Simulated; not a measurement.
An input:

Input:
```yaml
crystal:
  lattice:
    - [3.5148296997, 0.0, 0.0]
    - [-1.7574148498, 3.0439318099, 0.0]
    - [0.0, 0.0, 5.8327681741]
  atoms:
    - { symbol: Ga, position: [0.0, 0.0, 0.4677957631] }
    - { symbol: Ga, position: [0.6666666667, 0.3333333333, 0.03783308] }
    - { symbol: P, position: [0.0, 0.0, 0.8709446324] }
    - { symbol: N, position: [0.6666666667, 0.3333333333, 0.3734265244] }
kpoints:
  mp_grid: { grid: [13, 13, 7] }
hamiltonian:
  xc: r2scan
  pseudopotentials: { kind: paw }
scf:
  occupations: { method: gaussian, width: 0.05 }
relax:
  f_tol: 0.002
  max_steps: 60
  cell: { stress_tol: 0.015 }
output: { eigenvalues: true }
```

Q: How many symmetry operations and irreducible k-points will the run report?

A: 6 operations, 126 of 1183 k-points.

Q: With a cutoff of 500 eV, how many plane waves at Γ?

A: 1581.

It took very roughly 2.7 core-minutes on shared server cores.

Space group P3m1. The start of the workflow was typed in or built on a structure type; neither database checked (COD, Materials Project) lists it. Whether it is the stable phase at ambient conditions was not checked. The cell was relaxed with r²SCAN under the symmetry of its start; whether a distortion lowers the energy is not shown.

Potentials: the later of the program's two PAW sets.

The program is a plane-wave DFT code.
